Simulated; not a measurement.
SiC:
```cif
data_C4Si4
_chemical_formula_sum 'Si4 C4'
_space_group_name_H-M_alt 'Fm-3m'
_space_group_IT_number 225
_space_group_name_Hall '-F 4 2 3'
_cell_length_a 4.02804
_cell_length_b 4.02804
_cell_length_c 4.02804
_cell_angle_alpha 90.000
_cell_angle_beta 90.000
_cell_angle_gamma 90.000
loop_
_atom_site_label
_atom_site_type_symbol
_atom_site_symmetry_multiplicity
_atom_site_Wyckoff_symbol
_atom_site_fract_x
_atom_site_fract_y
_atom_site_fract_z
_atom_site_occupancy
Si1 Si 4 a 0.00000 0.00000 0.00000 1
C1 C 4 b 0.50000 0.50000 0.50000 1
```
(The calculation used a cell of 2 atoms; values per cell refer to that cell.)

Relaxed with r²SCAN in a plane-wave PAW code. Indices refer to the conventional cell of Fm-3m, a = 4.028 Å, b = 4.028 Å, c = 4.028 Å, α = 90.00°, β = 90.00°, γ = 90.00°.

Simulate the powder diffraction pattern (Cu Kα, λ = 1.54184 Å; lines above 1 %) up to 2θ = 90°.

Simulated powder pattern, Cu Kα, λ = 1.54184 Å (kinematic, ideal powder, no thermal factors, no anomalous dispersion; the 30 strongest lines at most, above 1 %, up to 2θ = 90°):

```
2θ (°)  d (Å)  I/Imax (%)    hkl
------  -----  ----------  -----
38.72   2.326          49  (111)
45.01   2.014         100  (200)
65.55   1.424          59  (220)
78.80   1.214          23  (311)
83.06   1.163          20  (222)
```

This is a known high-pressure phase of the composition, computed here at zero pressure and temperature. The r²SCAN relaxation kept the symmetry of its start; its stability against distortions is not shown here. The volume moved by -27 % from the start of the relaxation. Its formation energy is positive at this level, so the cell may be metastable or incomplete.

Potentials: the later of the program's two PAW sets.
